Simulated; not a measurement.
A distorted cell of ZrS2 (CdI2 type):

```
ZrS2
1.0
    3.67430     0.00000     0.00000
   -1.83715     3.18204     0.00000
    0.00000     0.00000     5.86030
Zr S
1 2
Direct
  0.00000   0.00000   0.00000
  0.33333   0.66667   0.24615
  0.64213   0.40038   0.75385
```

Level of theory: r2SCAN+rVV10 (plane waves to 500 eV, PAW, scalar-relativistic). k mesh 8×8×5 (Γ-centred), Fermi-Dirac smearing 0.05 eV. The energy includes the smearing's −TS. Stress and pressure are positive under compression. ZrS2 is run without spin polarisation. ZrS2 was relaxed with its symmetry unable to fall.

### Question
Predict the force on every atom, in eV/Å.

### Answer
```csv
atom,Fx,Fy,Fz
Zr1,-0.015,0.477,0.582
S2,-0.557,0.589,0.037
S3,0.572,-1.065,-0.619
```

### Question
Give the stress tensor in GPa and the pressure.

### Answer
```
   -0.6      1.5     -3.5
    1.5      2.9      5.3
   -3.5      5.3      2.4
```
The pressure, a third of the trace, is 1.6 GPa.

### Question
In it atom 3 sits (-0.213, 0.213, 0.000) Å away from its relaxed site. What is its energy relative to the relaxed cell?

### Answer
187 meV/cell.

(A displaced cell: forces are minus the slopes of the energy, force constants its curvatures, and phonons follow from these.)
